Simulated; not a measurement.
Input file for the program:

Input:
```yaml
crystal:
  lattice:
    - [3.7748158028, 0.0, 0.0]
    - [-1.8874079014, 3.2690863798, 0.0]
    - [0.0, 0.0, 6.1020059121]
  atoms:
    - { symbol: Na, position: [0.3333333333, 0.6666666667, 0.25] }
    - { symbol: Na, position: [0.6666666667, 0.3333333333, 0.75] }
kpoints:
  mp_grid: { grid: [13, 13, 7] }
  band_path:
    path:
      - [[0.0, 0.0, 0.0], [0.5, 0.0, 0.0], [0.3333333333, 0.3333333333, 0.0], [0.0, 0.0, 0.0], [0.0, 0.0, 0.5], [0.5, 0.0, 0.5], [0.3333333333, 0.3333333333, 0.5], [0.0, 0.0, 0.5]]  # Γ-M-K-Γ-A-L-H-A
      - [[0.5, 0.0, 0.5], [0.5, 0.0, 0.0]]  # L-M
      - [[0.3333333333, 0.3333333333, 0.5], [0.3333333333, 0.3333333333, 0.0]]  # H-K
    npoints: 12
hamiltonian:
  xc: r2scan
  dispersion: d4
  pseudopotentials: { kind: paw }
scf:
  n_extra_bands: 8
  convergence: { dr2_threshold: 0.0000000001 }
  occupations: { method: gaussian, width: 0.1 }
checkpoint: { write: metal.run }
output:
  forces: true
  stress: true
  eigenvalues: true
  cutoff_correction: 700 eV
  dos:
    e_range: [-15.0, 12.0]
    de: 0.05
    nscf_kmesh: { grid: [19, 19, 10] }
    projected: { site_lists: { cell: [Na] } }
```

Output (shortened):

```
Pseudopotential: Na, paw, valence charge 9
Functional definition: r2SCAN
Crystal: 2 atoms, lattice volume = 75.300 Å³
Basis set: ecut = 500 eV, 1883 PW (Γ), exchange–correlation on 120×120×180 points (64 copies of the dense FFT grid, shifted against one another)
Bands: 17, of which v1, the nominal top of the filled ones, is band 9 counted from 1 (8 counted from 0)
Symmetry: 24 space group operations
Space group: P63/mmc (ITA 194), of the structure as read, at distance tolerance 4.2e-5 Å
k-points: 84 of 1183
SCF iter   1: F=—  HF=-2977.247321 eV  |F-HF|=—  |Δ(HF+E_count)|=         —  Δρ=7.16e-3  dr2=1.72e-2  dr2_τ=2.40e-4  ethr=1.77e-3  ⟨swp⟩=4.9  Hψ=6961  notcnv=0  defer=85
preconditioner: auto → Kerker (q_TF=auto, 2.149 Å⁻¹)
SCF iter   2: F=—  HF=-2977.237404 eV  |F-HF|=—  |Δ(HF+E_count)|=   9.92e-3  Δρ=2.37e-3  dr2=2.24e-3  dr2_τ=6.09e-4  ethr=9.54e-5  ⟨swp⟩=2.0  Hψ=3305  notcnv=0  defer=179
SCF iter   3: F=—  HF=-2977.237820 eV  |F-HF|=—  |Δ(HF+E_count)|=   4.16e-4  Δρ=6.27e-4  dr2=1.90e-4  dr2_τ=3.61e-5  ethr=1.24e-5  ⟨swp⟩=2.0  Hψ=1987  notcnv=0  defer=179
SCF iter   4: F=—  HF=-2977.238088 eV  |F-HF|=—  |Δ(HF+E_count)|=   2.68e-4  Δρ=8.44e-5  dr2=8.04e-6  dr2_τ=4.40e-7  ethr=1.05e-6  ⟨swp⟩=2.1  Hψ=1463  notcnv=0  defer=179
SCF iter   5: F=—  HF=-2977.238090 eV  |F-HF|=—  |Δ(HF+E_count)|=   1.84e-6  Δρ=2.47e-5  dr2=8.92e-7  dr2_τ=4.34e-8  ethr=4.47e-8  ⟨swp⟩=2.0  Hψ=1433  notcnv=0  defer=179
SCF iter   6: F=—  HF=-2977.238092 eV  |F-HF|=—  |Δ(HF+E_count)|=   1.97e-6  Δρ=5.76e-6  dr2=2.06e-8  dr2_τ=1.95e-9  ethr=4.96e-9  ⟨swp⟩=1.8  Hψ=1323  notcnv=0  defer=179
SCF iter   7: F=—  HF=-2977.238092 eV  |F-HF|=—  |Δ(HF+E_count)|=   3.17e-8  Δρ=1.35e-6  dr2=2.21e-9  dr2_τ=4.67e-11  ethr=1.14e-10  ⟨swp⟩=2.3  Hψ=1995  notcnv=0  defer=179
SCF iter   8: F=—  HF=-2977.238092 eV  |F-HF|=—  |Δ(HF+E_count)|=  6.44e-10  Δρ=4.74e-7  dr2=1.27e-10  dr2_τ=1.70e-11  ethr=1.23e-11  ⟨swp⟩=2.8  Hψ=1997  notcnv=0  defer=179
SCF iter   9: F=-2977.238092 eV  HF=-2977.238092 eV  |F-HF|=5.91e-12  |Δ(HF+E_count)|=  7.46e-11  Δρ=7.74e-8  dr2=8.22e-12  dr2_τ=2.10e-13  ethr=1.00e-12  ⟨swp⟩=7.8  Hψ=5052  notcnv=0
SCF 1 converged in 9 iterations: F = -2977.238092 eV  dr2 = 8.22e-12
NSCF: frozen V_eff on 111 k-points
NSCF: frozen V_eff on 240 k-points
SCF converged after 9 iterations
Free energy (F): -2977.238092 eV
Harris-Foulkes:  -2977.238092 eV  (|F-HF|=5.91e-12)
Internal energy: -2977.233804 eV  (E = F + TS)
E sigma→0 (E₀):  -2977.235948 eV
Entropy (-TS):   -0.004287 eV (-2.144 meV/atom)
Estimated correction to a cutoff of 700 eV: -0.000968 eV
Fermi energy:    1.684722 eV
--- Per-component energies (eV) ---
  E_band       = -505.507203
  E_kinetic    = 240.229652
  E_local      = -2900.550411  (includes V_loc(G=0)·N_el)
  E_nonlocal   = 231.798863
  E_hartree    = 1063.372994
  E_xc         = -71.450515
  E_vxc        = -107.532857  (∫ρ·V_xc dr)
  E_paw        = -535.503399  (= ΣΔE_a)
  E_vpaw       = -105.888696  (= ΣTr[D̂ρ^β])
  E_aug_tail   = -0.000002  (compensation charges beyond the density's cutoff)
  E_vtau       = 9.690269  (kinetic-family band-sum trace: ∫τ·v_τ [+ j·A + Jᵃ·Aᵃ] dr)
  E_ewald      = -1005.069482
  E_disp       = -0.008970  (pairwise vdW)
  E_core_change = -0.052535  (= ΣΔE_core)
  E_smearing   = -0.004287  (= −TS)
  E_closure    =  0.000000  (closes the sum)
  Σ components = -2977.238092   (vs F -2977.238092, Δ=0.00e0)
  [band-id]    e_kinetic+e_local+e_nonlocal+2·e_hartree+e_vxc+e_vpaw+e_augmentation_tail+e_vtau = -505.507194   (vs E_band -505.507203, Δ=9.46e-6)
--- Forces (eV/Å), atoms counted from 1 ---
  atom   1  Na     0.00000000     0.00000000     0.00000000
  atom   2  Na     0.00000000     0.00000000     0.00000000
  max |Σ_I F_I| component: 5.78e-19 eV/Å
--- Stress (GPa, compression-positive) ---
       -0.080986       0.000000       0.000000
        0.000000      -0.080986       0.000000
        0.000000       0.000000       0.174374
  P = ⅓ Tr σ = 0.0041 GPa (0.041 kbar)
--- Band table (eV; the first three rows and the last of 84) ---
  k-point 0: bands = ["-53.8300", "-53.8282", "-24.2593", "-24.2293", "-24.2293", "-24.2243", "-24.2243", "-24.2242", "-1.7734", "2.2417", "2.9195", "12.2784", "12.2784", "12.7353", "12.7353", "12.8557", "14.2160"]
  k-point 1: bands = ["-53.8299", "-53.8283", "-24.2576", "-24.2290", "-24.2290", "-24.2260", "-24.2246", "-24.2246", "-1.6822", "1.4052", "3.9123", "12.1999", "12.3451", "12.3451", "12.7789", "12.7789", "13.7272"]
  k-point 2: bands = ["-53.8296", "-53.8285", "-24.2527", "-24.2309", "-24.2284", "-24.2284", "-24.2253", "-24.2253", "-1.4096", "0.4608", "5.3257", "10.4417", "12.5337", "12.5337", "12.8852", "12.8852", "13.7107"]
  k-point 83: bands = ["-53.8279", "-53.8279", "-24.2519", "-24.2517", "-24.2446", "-24.2424", "-24.2311", "-24.2305", "3.1802", "3.6409", "4.1446", "4.4399", "5.3921", "5.5584", "11.1400", "12.2365", "12.5606"]
```

Cost: roughly 30 core-seconds on shared cores.

Space group P6_3/mmc (hcp (Mg type)). The workflow started from a Materials Project entry (that database holds measured and hypothetical structures alike); the Crystallography Open Database files this formula in space group No. 194, but the cells were not matched. It is not the phase usual at ambient conditions (space group No. 229). The cell keeps a stress of up to 0.2 GPa. Symmetry was held in the r²SCAN+D4 relaxation; its stability against distortions is not shown here. The pairwise dispersion correction was not fitted to metals.

Potentials: the later of the program's two PAW sets.

The program is a plane-wave DFT code.
